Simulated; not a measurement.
A run. Input:

Input:
```yaml
crystal:
  lattice:
    - [0.0, 2.5974520053, 2.5974520053]
    - [2.5974520053, 0.0, 2.5974520053]
    - [2.5974520053, 2.5974520053, 0.0]
  atoms:
    - { symbol: Sr, position: [0.5, 0.5, 0.5] }
    - { symbol: O, position: [0.0, 0.0, 0.0] }
kpoints:
  mp_grid: { grid: [9, 9, 9] }
basis: { xc_grid: 2 }
hamiltonian:
  xc: pbe
  pseudopotentials: { kind: paw }
scf:
  occupations: { method: gaussian, width: 0.01 }
relax:
  f_tol: 0.01
  max_steps: 60
  cell: { stress_tol: 0.015 }
output: { eigenvalues: true }
```

Output (shortened):

```
Pseudopotential: Sr, paw, valence charge 10
Pseudopotential: O, paw, valence charge 6
Functional definition: PBE
Crystal: 2 atoms, lattice volume = 35.049 Å³
Basis set: ecut = 420 eV, 701 PW (Γ), exchange–correlation on 50×50×50 points (8 copies of the dense FFT grid, shifted against one another)
Bands: 12, of which v1, the nominal top of the filled ones, is band 8 counted from 1 (7 counted from 0)
Symmetry: 48 space group operations
Space group: Fm-3m (ITA 225), of the structure as read, at distance tolerance 3.3e-5 Å
k-points: 35 of 729
SCF iter   1: F=—  HF=-4114.627448 eV  |F-HF|=—  |Δ(HF+E_count)|=         —  Δρ=3.67e-4  dr2=8.46e-6  ethr=1.77e-3  ⟨swp⟩=8.9  Hψ=3335  notcnv=0
preconditioner: auto → none
SCF iter   2: F=—  HF=-4114.628650 eV  |F-HF|=—  |Δ(HF+E_count)|=   1.20e-3  Δρ=4.13e-4  dr2=6.59e-5  ethr=5.29e-8  ⟨swp⟩=4.4  Hψ=1667  notcnv=0
SCF iter   3: F=—  HF=-4114.628676 eV  |F-HF|=—  |Δ(HF+E_count)|=   2.57e-5  Δρ=1.80e-4  dr2=9.87e-6  ethr=5.29e-8  ⟨swp⟩=3.0  Hψ=751  notcnv=0
SCF iter   4: F=—  HF=-4114.628702 eV  |F-HF|=—  |Δ(HF+E_count)|=   2.59e-5  Δρ=3.36e-5  dr2=3.40e-7  ethr=5.29e-8  ⟨swp⟩=3.0  Hψ=661  notcnv=0
SCF iter   5: F=—  HF=-4114.628702 eV  |F-HF|=—  |Δ(HF+E_count)|=   4.22e-7  Δρ=2.21e-5  dr2=2.10e-7  ethr=2.12e-9  ⟨swp⟩=2.0  Hψ=575  notcnv=0
SCF iter   6: F=-4114.628702 eV  HF=-4114.628702 eV  |F-HF|=4.73e-8  |Δ(HF+E_count)|=   3.68e-8  Δρ=1.10e-5  dr2=5.30e-8  ethr=6.25e-10  ⟨swp⟩=3.7  Hψ=1427  notcnv=0
SCF 1 converged in 6 iterations: F = -4114.628702 eV  dr2 = 5.30e-8
relax step   1: F+E_penalty+E_count = -4114.62870221 eV  Δ(F+E_penalty+E_count) = +0.000e0 eV  max|allowed force component| = 0.0 eV/Å  Δτ_max = 0.0000 Å  P = +0.004 GPa  Ω = 35.049 Å³  (6 SCF iters, dr2 threshold 1.00e-7 eV, accepted)
Crystal: 2 atoms, lattice volume = 35.049 Å³
iter 1 solved again at ethr=9.79e-7 eV; its pass at ethr=3.10e-3 eV (dr2=1.57e-4 eV) is discarded
SCF iter   1: F=—  HF=-4114.628696 eV  |F-HF|=—  |Δ(HF+E_count)|=         —  Δρ=1.05e-5  dr2=4.62e-8  ethr=9.79e-7  ⟨swp⟩=3.1  Hψ=4599  notcnv=0
preconditioner: auto → none
SCF iter   2: F=—  HF=-4114.628702 eV  |F-HF|=—  |Δ(HF+E_count)|=   5.95e-6  Δρ=3.14e-6  dr2=3.08e-9  ethr=2.89e-10  ⟨swp⟩=3.1  Hψ=955  notcnv=0
SCF iter   3: F=—  HF=-4114.628702 eV  |F-HF|=—  |Δ(HF+E_count)|=  6.70e-10  Δρ=1.15e-6  dr2=2.12e-10  ethr=1.92e-11  ⟨swp⟩=2.5  Hψ=599  notcnv=0
SCF iter   4: F=—  HF=-4114.628702 eV  |F-HF|=—  |Δ(HF+E_count)|=  7.28e-12  Δρ=2.64e-7  dr2=1.43e-11  ethr=1.33e-12  ⟨swp⟩=2.3  Hψ=688  notcnv=0
iter 5 did not close the SCF: its close was put off for the readings that it lacked (scf_convergence_deferred on its scf_iter line)
SCF iter   5: F=-4114.628702 eV  HF=-4114.628702 eV  |F-HF|=9.09e-13  |Δ(HF+E_count)|=  5.46e-12  Δρ=4.84e-8  dr2=5.41e-13  ethr=1.00e-12  ⟨swp⟩=1.0  Hψ=420  notcnv=0
iter 6 did not close the SCF: its close was put off for the readings that it lacked (scf_convergence_deferred on its scf_iter line)
SCF iter   6: F=-4114.628702 eV  HF=-4114.628702 eV  |F-HF|=1.82e-12  |Δ(HF+E_count)|=    0.00e0  Δρ=5.36e-9  dr2=7.38e-15  ethr=1.00e-12  ⟨swp⟩=1.0  Hψ=420  notcnv=0
iter 7 did not close the SCF: its close was put off for the readings that it lacked (scf_convergence_deferred on its scf_iter line)
SCF iter   7: F=-4114.628702 eV  HF=-4114.628702 eV  |F-HF|=9.09e-13  |Δ(HF+E_count)|=    0.00e0  Δρ=1.94e-9  dr2=5.78e-16  ethr=1.00e-12  ⟨swp⟩=1.0  Hψ=420  notcnv=0
iter 8 did not close the SCF: its close was put off for the readings that it lacked (scf_convergence_deferred on its scf_iter line)
SCF iter   8: F=-4114.628702 eV  HF=-4114.628702 eV  |F-HF|=1.82e-12  |Δ(HF+E_count)|=  9.09e-13  Δρ=3.30e-10  dr2=3.45e-17  ethr=1.00e-12  ⟨swp⟩=1.0  Hψ=420  notcnv=0
SCF iter   9: F=-4114.628702 eV  HF=-4114.628702 eV  |F-HF|=9.09e-13  |Δ(HF+E_count)|=  2.73e-12  Δρ=1.50e-10  dr2=6.73e-18  ethr=1.00e-12  ⟨swp⟩=2.5  Hψ=1193  notcnv=0
SCF 2 converged in 9 iterations: F = -4114.628702 eV  dr2 = 6.73e-18
relax step   2: F+E_penalty+E_count = -4114.62870225 eV  Δ(F+E_penalty+E_count) = -3.374e-8 eV  max|allowed force component| = 0.0 eV/Å  Δτ_max = 0.0000 Å  P = +0.005 GPa  Ω = 35.049 Å³  stress off target by 5.02e-3 GPa  SCF on the basis re-selected at this …
basis re-selected at this cell: Δ(F+E_penalty+E_count) = -3.374e-8 eV, ΔP = +0.001 GPa vs the last step
the relaxation is at rest under the 48 symmetry operations that the run kept from its start: a minimum is not shown …
SCF converged after 9 iterations
Stability not checked: this state was not tested for a lower state beside it, because too few of the mixer's solves of this state at the end of the SCF gave a …
Free energy (F): -4114.628702 eV
Harris-Foulkes:  -4114.628702 eV  (|F-HF|=9.09e-13)
Internal energy: -4114.628702 eV  (E = F + TS)
E sigma→0 (E₀):  -4114.628702 eV
Fermi energy:    9.296614 eV
--- Per-component energies (eV) ---
  E_band       = -63.926329
  E_kinetic    = 422.138533
  E_local      = -878.521862  (includes V_loc(G=0)·N_el)
  E_nonlocal   = 250.053239
  E_hartree    = 238.520877
  E_xc         = -249.123384
  E_vxc        = -258.824612  (∫ρ·V_xc dr)
  E_paw        = -2852.271562  (= ΣΔE_a)
  E_vpaw       = -75.815747  (= ΣTr[D̂ρ^β])
  E_aug_tail   = 0.002366  (compensation charges beyond the density's cutoff)
  E_ewald      = -1045.426910
  E_smearing   =  0.000000  (= −TS)
  E_closure    = 0.000000  (closes the sum)
  Σ components = -4114.628702   (vs F -4114.628702, Δ=0.00e0)
  [band-id]    e_kinetic+e_local+e_nonlocal+2·e_hartree+e_vxc+e_vpaw+e_augmentation_tail = -63.926329   (vs E_band -63.926329, Δ=-2.48e-8)
--- Forces (eV/Å), atoms counted from 1 ---
  atom   1  Sr     0.00000000     0.00000000     0.00000000
  atom   2  O      0.00000000     0.00000000     0.00000000
  max |Σ_I F_I| component: 0.0 eV/Å
--- Stress (GPa, compression-positive) ---
        0.005023       0.000000       0.000000
        0.000000       0.005023       0.000000
        0.000000       0.000000       0.005023
  P = ⅓ Tr σ = 0.0050 GPa (0.050 kbar)
--- Band table (eV; the first three rows and the last of 35) ---
  k-point 0: bands = ["-24.8123", "-7.4194", "-6.4816", "-6.4816", "-6.4816", "7.6056", "7.6056", "7.6056", "11.3958", "13.7950", "13.7950", "13.7950"]
  k-point 1: bands = ["-24.7984", "-7.7199", "-6.4907", "-6.4907", "-6.2166", "7.2469", "7.4602", "7.4602", "11.9502", "13.6601", "14.0266", "14.0266"]
  k-point 2: bands = ["-24.7629", "-8.2112", "-6.5135", "-6.5135", "-5.8155", "6.5466", "7.1230", "7.1230", "13.1908", "13.5719", "14.6716", "14.6716"]
  k-point 34: bands = ["-24.6575", "-8.1427", "-7.0373", "-7.0329", "-5.9049", "6.5240", "7.0638", "7.1847", "13.1343", "14.1041", "16.0894", "18.2541"]
--- Relaxed structure (1 steps of the walk, 1 accepted, 1 SCFs on fresh bases) ---
  F+E_penalty+E_count = -4114.62870225 eV   max|allowed force component| = 0.0 eV/Å   (the final SCF, on the basis selected at the relaxed cell)
  cell:  # Å, volume = 35.0488 Å³
    - [0.0, 2.5974520053, 2.5974520053]
    - [2.5974520053, 0.0, 2.5974520053]
    - [2.5974520053, 2.5974520053, 0.0]
  atoms:
    - { symbol: Sr, position: [0.49999999999999994, 0.49999999999999994, 0.49999999999999994] }
    - { symbol: O, position: [0.0, 0.0, 0.0] }
```

Cost: very roughly 3 core-seconds on shared cores.

The cell was relaxed with PBE under the symmetry of its start. Spin–orbit coupling is left out wherever it is not named.

Potentials: the later of the program's two PAW sets.

The program is a plane-wave DFT code.
